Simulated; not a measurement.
RbCl:
```
RbCl
1.0
    0.00000     3.30724     3.30724
    3.30724     0.00000     3.30724
    3.30724     3.30724     0.00000
Rb Cl
1 1
Direct
  0.00000   0.00000   0.00000
  0.50000   0.50000   0.50000
```

Relaxed with r²SCAN.

Problem. Map the valence electron density (e/Å³), cut off at 1 on the plane through (0.000, 0.000, 0.000) spanned by u = [1, 0, 0] and v = [0, 1, -1] in lattice vectors, from plane-wave PAW r²SCAN.

Solution. x is the fraction of u, y of v (the angle between them is 90°; rows are the nearest grid lines); atoms in the plane: Rb at (0.00, 0.00), Cl at (0.50, 0.50).
```
y \ x   0.000  0.0870  0.174  0.261  0.348  0.435  0.565  0.652  0.739  0.826  0.913   1.00
------  -----  ------  -----  -----  -----  -----  -----  -----  -----  -----  -----  -----
1.00    0.809    1.00   1.00  0.223  0.036  0.014  0.014  0.036  0.223   1.00   1.00  0.809
0.913    1.00    1.00  0.868  0.166  0.036  0.023  0.023  0.036  0.166  0.868   1.00   1.00
0.826    1.00   0.868  0.313  0.087  0.059  0.076  0.076  0.059  0.087  0.313  0.868   1.00
0.783   0.562   0.399  0.160  0.075  0.097  0.152  0.152  0.097  0.075  0.160  0.399  0.562
0.696   0.086   0.071  0.061  0.119  0.314  0.627  0.627  0.314  0.119  0.061  0.071  0.086
0.609   0.019   0.025  0.066  0.243  0.854   1.00   1.00  0.854  0.243  0.066  0.025  0.019
0.522   0.012   0.022  0.082  0.354   1.00   1.00   1.00   1.00  0.354  0.082  0.022  0.012
0.478   0.012   0.022  0.082  0.354   1.00   1.00   1.00   1.00  0.354  0.082  0.022  0.012
0.391   0.019   0.025  0.066  0.243  0.854   1.00   1.00  0.854  0.243  0.066  0.025  0.019
0.304   0.086   0.071  0.061  0.119  0.314  0.627  0.627  0.314  0.119  0.061  0.071  0.086
0.217   0.562   0.399  0.160  0.075  0.097  0.152  0.152  0.097  0.075  0.160  0.399  0.562
0.174    1.00   0.868  0.313  0.087  0.059  0.076  0.076  0.059  0.087  0.313  0.868   1.00
0.0870   1.00    1.00  0.868  0.166  0.036  0.023  0.023  0.036  0.166  0.868   1.00   1.00
0.000   0.809    1.00   1.00  0.223  0.036  0.014  0.014  0.036  0.223   1.00   1.00  0.809
```

The density is the valence pseudo-density with augmentation charge, so density and ELF within about 1 Å of a nucleus are not all-electron values.

Space group Fm-3m (rock salt). The r²SCAN relaxation kept the symmetry of its start; phonons on a q-mesh show no instability.

Potentials: the later of the program's two PAW sets.
